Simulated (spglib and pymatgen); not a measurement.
Film: In3Ru, P4₂/mnm (No. 136), a = b = 7.0286 Å, c = 7.3136 Å, α = β = γ = 90.00°.

Substrate: MgO, Fm-3m (No. 225), a = b = c = 4.1940 Å, α = β = γ = 90.00°; face (110).

Task: How well do low-index faces of In3Ru match MgO (110)? Give a small common cell within about 3 % in length and 1 % in angle.

Result: This is not unique; one that fits is lattice matching after Zur and McGill, cells up to 250 Å², about 3 % in length and 1 % in angle, strain as put on the film; geometry alone, chemistry at the interface ignored.

```json
[
 {"film face": "(001)", "film meshes": "none", "substrate meshes": "–", "area (Å²)": "–", "side 1 (Å)": "–", "side 2 (Å)": "–", "angle (°)": "–", "strain 1 (%)": "–", "strain 2 (%)": "–"},
 {"film face": "(100)", "film meshes": "3", "substrate meshes": "12", "area (Å²)": "149.3", "side 1 (Å)": "7.26", "side 2 (Å)": "20.55", "angle (°)": "90.0", "strain 1 (%)": "-0.7", "strain 2 (%)": "-2.6"},
 {"film face": "(110)", "film meshes": "none", "substrate meshes": "–", "area (Å²)": "–", "side 1 (Å)": "–", "side 2 (Å)": "–", "angle (°)": "–", "strain 1 (%)": "–", "strain 2 (%)": "–"},
 {"film face": "(101)", "film meshes": "none", "substrate meshes": "–", "area (Å²)": "–", "side 1 (Å)": "–", "side 2 (Å)": "–", "angle (°)": "–", "strain 1 (%)": "–", "strain 2 (%)": "–"}
]
```

MgO: The structure is the DFT-relaxed one (GGA, GGA+U or r2SCAN) of Materials Project entry mp-1265.

Coordinates from mp-607450 of the Materials Project (computed, not measured). By spglib and pymatgen, symprec 0.01 Å.
